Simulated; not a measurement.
An input and the part of its output that reports the observables at the nuclei.

The start is a computed structure from the Materials Project (it need not be an observed phase).

```yaml
crystal:
  lattice:
    - [7.26137832, 0.0, 0.0]
    - [0.0, 9.28459289, 0.0]
    - [0.0, 0.0, 6.4582236]
  atoms:
    - { symbol: "Y", position: [0.0382539, 0.25, 0.63074853] }
    - { symbol: "Y", position: [0.9617461, 0.75, 0.36925147] }
    - { symbol: "Y", position: [0.4617461, 0.75, 0.13074853] }
    - { symbol: "Y", position: [0.5382539, 0.25, 0.86925147] }
    - { symbol: "Y", position: [0.174094, 0.06460048, 0.17675846] }
    - { symbol: "Y", position: [0.825906, 0.93539952, 0.82324154] }
    - { symbol: "Y", position: [0.325906, 0.93539952, 0.67675846] }
    - { symbol: "Y", position: [0.825906, 0.56460048, 0.82324154] }
    - { symbol: "Y", position: [0.674094, 0.06460048, 0.32324154] }
    - { symbol: "Y", position: [0.174094, 0.43539952, 0.17675846] }
    - { symbol: "Y", position: [0.674094, 0.43539952, 0.32324154] }
    - { symbol: "Y", position: [0.325906, 0.56460048, 0.67675846] }
    - { symbol: Ir, position: [0.38516253, 0.25, 0.46145489] }
    - { symbol: Ir, position: [0.61483747, 0.75, 0.53854511] }
    - { symbol: Ir, position: [0.11483747, 0.75, 0.96145489] }
    - { symbol: Ir, position: [0.88516253, 0.25, 0.03854511] }
kpoints:
  mp_grid: { grid: [5, 4, 5] }
scf:
  occupations: { method: fermi_dirac, width: 0.05 }
hamiltonian:
  xc: pbe
  pseudopotentials: { kind: paw }
output:
  forces: true
  stress: true
  populations: true
  efg: { quadrupole_moments_barn: { Ir: 0.751 }, contact_densities: true }
relax:
  f_tol: 0.02
  max_steps: 60
```

```sh
dft run input.yaml --threads 1 --pin off --max-ram 3072MiB --backend cpu --events-out ev --progress --plain --runs-dir out
```

The run relaxes the ions first, and the block belongs to the relaxed positions.

Of the output, the block on the nuclei alone is shown; the set-up, the SCF iterations, energies, forces and stress are cut. One atom of each set with nearly equal values is shown.

```
--- PAW observables at the nuclei: V_zz in 10²¹ V/m², potentials from the cell's mean, atoms counted from 1 ---
  atom   1  Y  V_zz =    -7.605901   η = 0.5290   by run symmetry: allowed
            electrostatic potential = -5717.618211 V   contact ρ = 443908.097611 e/Å³
  atom   5  Y  V_zz =    -5.706339   η = 0.9928   by run symmetry: allowed
            electrostatic potential = -5717.565288 V   contact ρ = 443909.479122 e/Å³
  atom  13  Ir V_zz =   +16.675412   η = 0.4663   by run symmetry: allowed   C_q = +302.8105 MHz
            electrostatic potential = -15781.288376 V   contact ρ = 11166355.233241 e/Å³
```

The relaxation (4 steps) took 91 s of wall time (91 s of CPU time) and 1.5 GiB at its peak, on 1 thread of AMD EPYC 9R45 96-Core Processor (Zen 5) (x86_64; 32 cores open to the job, memory cap 3.0 GiB, no GPU), a shared host with a load of 0.4 a core.

With no gap above 0.1 eV, as in a metal, the gradients can converge slowly in k. Spin–orbit coupling is left out, which by the program's warning shifts gradients at and beside heavy atoms such as Ir by some per cent, and by up to a factor of two.
